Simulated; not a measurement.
Name crystals whose computed values (r²SCAN (plane waves, PAW)) fall in these windows: HSE06 gap (eV) 0.80 to 1.1; electron conductivity mass (mₑ) 0.24 to 0.34; B₀ by P(V) fit (GPa) 27 to 32.



```csv
crystal,HSE06 gap (eV),electron conductivity mass (mₑ),B₀ by P(V) fit (GPa)
"Li3Sb, P6_3/mmc (Li on 4f, Li on 2b, Sb on 2c)",0.95,0.29,29.5
```
Others may fit too.

Standing as an ambient phase not checked: Li3Sb, P6_3/mmc (Li on 4f, Li on 2b, Sb on 2c). The cell was relaxed under the symmetry of its start. Scalar-relativistic: spin–orbit coupling is off unless named, which matters more the heavier the elements.

Potentials: the later of the program's two PAW sets.
